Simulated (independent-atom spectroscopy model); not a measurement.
# X-ray reflectivity of SrTiO₃ / SnO₂ / Si₃N₄ / GaAs

Model calculation of the specular X-ray reflectivity by Parratt recursion with Névot-Croce roughness and Henke factors; no beam divergence or background; θ is the grazing angle of incidence, not 2θ. Photon energy 17479.3 eV; layers from the top.

| layer | density (g/cm³) | thickness (nm) | roughness of its top (nm) |
| --- | --- | --- | --- |
| SrTiO₃ | 4.68 | 2.75 | 0.4 |
| SnO₂ | 6.14 | 2.88 | 0.51 |
| Si₃N₄ | 3.05 | 48.7 | 0.66 |
| GaAs | 5.32 | substrate | 0.81 |

```csv
θ (°),log₁₀ R
0.06,-0.01
0.07,-0.02
0.08,-0.02
0.09,-0.03
0.1,-0.03
0.11,-0.04
0.12,-0.16
0.13,-0.15
0.14,-0.13
0.15,-1.45
0.16,-0.54
0.17,-0.83
0.18,-1.25
0.19,-0.90
0.2,-1.20
0.21,-1.54
0.22,-1.26
0.23,-1.43
0.24,-1.90
0.25,-1.68
0.26,-1.68
0.27,-2.14
0.28,-2.25
0.29,-2.04
0.3,-2.31
0.31,-2.92
0.32,-2.61
0.33,-2.61
0.34,-3.28
0.35,-3.59
0.36,-3.15
0.37,-3.57
0.38,-4.81
0.39,-3.59
0.4,-3.86
0.41,-4.67
0.42,-3.50
0.43,-3.44
0.44,-3.93
0.45,-3.59
0.46,-3.27
0.47,-3.40
0.48,-3.65
0.49,-3.37
0.5,-3.26
0.51,-3.45
0.52,-3.57
0.53,-3.36
0.54,-3.36
0.55,-3.58
```

The reflectivity stays below one half from 0.15° on. Away from its ends the grid shows 13 minima deeper than 0.02 in log₁₀ R, and log₁₀ R is -3.6 at 0.55°. Above the critical angle this step would barely resolve the fastest fringes.
